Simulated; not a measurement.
The relaxed structure here is a generated cell of BP: the first start was made by placing the elements on the sites of a structure type, and the end was not matched to a known phase here, so it may be hypothetical. Known forms of BP include space group No. 216.

A relaxed structure of BP. Level of theory: r2SCAN (plane waves to 500 eV, PAW, scalar-relativistic).

```cif
data_B2P2
_chemical_formula_sum 'B2 P2'
_space_group_name_H-M_alt 'P 1'
_space_group_IT_number 1
_cell_length_a 2.88486
_cell_length_b 2.88486
_cell_length_c 5.18597
_cell_angle_alpha 90.000
_cell_angle_beta 90.000
_cell_angle_gamma 90.000
loop_
_space_group_symop_operation_xyz
  'x, y, z'
loop_
_atom_site_label
_atom_site_type_symbol
_atom_site_fract_x
_atom_site_fract_y
_atom_site_fract_z
_atom_site_occupancy
B1 B 0.50000 0.50000 0.66774 1
B2 B 0.50000 0.50000 0.33226 1
P1 P 0.00000 0.00000 0.78790 1
P2 P 0.00000 0.00000 0.21210 1
```

Task: Find the space group and the Wyckoff positions (tolerance 0.01 Å).

Result: Space group P4/mmm (No. 123); a = b = 2.885 Å, c = 5.186 Å, α = β = γ = 90.00°

```csv
atom,site,symmetry,x,y,z
B,2h,4mm,0.5000,0.5000,0.3323
P,2g,4mm,0.0000,0.0000,0.2121
```

Task: Give the shortest distances between elements (the closest pairs, up to four, under 3.6 Å).

Result: B–B 1.74 Å; B–P 2.13 Å; P–P 2.20 Å.

- Volume per atom = 10.79 Å³
- Band gap = no gap (metallic)
- Density of states at the Fermi level = about 0.26 states/eV/atom (0.05 eV Fermi–Dirac broadening, 16×16×9 k-mesh)

No spin polarisation in the result.

The run could not lose the symmetry of its start: the end is stationary, and may be a saddle point rather than a minimum.

It was reached from a disturbed copy of a P4/mmm (No. 123) cell, against which it lies -0.30 eV/atom.
